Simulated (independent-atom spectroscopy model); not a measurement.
# X-ray reflectivity of MgO / Al / SrTiO₃

Calculated: specular X-ray reflectivity by Parratt recursion with Névot-Croce roughness and Henke factors; no beam divergence or background; θ is the grazing angle of incidence, not 2θ. Photon energy 6930.3 eV; layers from the top.

```
 layer  density (g/cm³)  thickness (nm)  roughness of its top (nm)
   MgO             3.23            44.2                       0.57
    Al             2.35            3.43                       0.81
SrTiO₃             5.12       substrate                       0.36
```

(θ (°), log₁₀ R): (0.070, 0.00), (0.090, 0.00), (0.110, 0.00), (0.130, -0.01), (0.150, -0.01), (0.170, -0.01), (0.190, -0.01), (0.210, -0.01), (0.230, -0.01), (0.250, -0.02), (0.270, -0.02), (0.290, -0.04), (0.310, -0.28), (0.330, -0.19), (0.350, -1.04), (0.370, -0.43), (0.390, -1.10), (0.410, -1.68), (0.430, -1.02), (0.450, -1.17), (0.470, -2.09), (0.490, -2.08), (0.510, -1.46), (0.530, -1.49), (0.550, -2.01), (0.570, -3.77), (0.590, -2.00), (0.610, -1.75), (0.630, -1.93), (0.650, -2.66), (0.670, -3.19), (0.690, -2.22), (0.710, -2.06), (0.730, -2.26), (0.750, -3.05), (0.770, -3.40), (0.790, -2.50), (0.810, -2.33), (0.830, -2.52), (0.850, -3.23)

The reflectivity stays below one half from 0.35° on. Away from its ends the grid shows 7 minima deeper than 0.02 in log₁₀ R, and log₁₀ R is -3.2 at 0.85°.
